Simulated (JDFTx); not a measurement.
System: NbB2(1 0 -1 0) (P6/mmm bulk; lattice of mp-450, not re-optimised at this level), 1x1 cell of 8 atoms in 8 planes (B outermost, slab composition Nb2B6), area 10.41 Å² a face, 6.3 Å between the outermost planes in a cell 22.3 Å high; k mesh 8×6×1, Fermi width 0.01 Ha, no spin polarisation. Whether this polymorph is the ambient one wasn't checked. Neither spin polarisation nor a larger cell was tried.

Level of theory: PBE, GBRV ultrasoft potentials, plane waves to 20/100 Ha; code: JDFTx (a modified build). Vacuum. The outer atoms relax from bulk positions, keeping the cell's symmetry; the lattice is not PBE's own optimum in this code, and that strain can shift the moves by a few hundredths of an ångström. Input:

```
lattice \
  5.8791080680 0.0000000000 0.0000000000 \
  0.0000000000 6.3215307294 0.0000000000 \
  0.0000000000 0.0000000000 42.1408925792
coords-type Lattice
ion B 0.7028020910 0.5000000000 -0.1409565090 1
ion B 0.2028020910 0.5000000000 -0.1006832210 1
ion B 0.2028020910 0.5000000000 -0.0201366440 0
ion B 0.7028020910 0.5000000000 0.0201366440 0
ion B 0.7028020910 0.5000000000 0.1006832210 1
ion B 0.2028020910 0.5000000000 0.1409565090 1
ion Nb 0.7028020910 0.0000000000 -0.0604099320 0
ion Nb 0.2028020910 0.0000000000 0.0604099320 0
ion-species pseudo/b_pbe_v1.4.upf
ion-species pseudo/nb_pbe_v1.upf
elec-cutoff 20 100
elec-ex-corr gga-PBE
coulomb-interaction Slab 001
coulomb-truncation-embed 0 0 0
kpoint-folding 8 6 1
elec-smearing Fermi 0.01
lcao-params 10
elec-n-bands 35
electronic-scf nIterations 100 energyDiffThreshold 1e-07
ionic-minimize nIterations 10 energyDiffThreshold 1e-5 knormThreshold 4e-4
dump-name vac.$VAR
dump End State Ecomponents EigStats BandEigs Forces ElecDensity IonicPositions Fillings Kpoints Dtot
```

Question: How far do the free atoms of the upper face move along the normal, and how much energy is released?

Answer: B (atom 6) -0.24 Å, B (atom 5) 0.10 Å (positive: outward). The free energy falls by 1.047 eV per cell, 806 mJ/m².
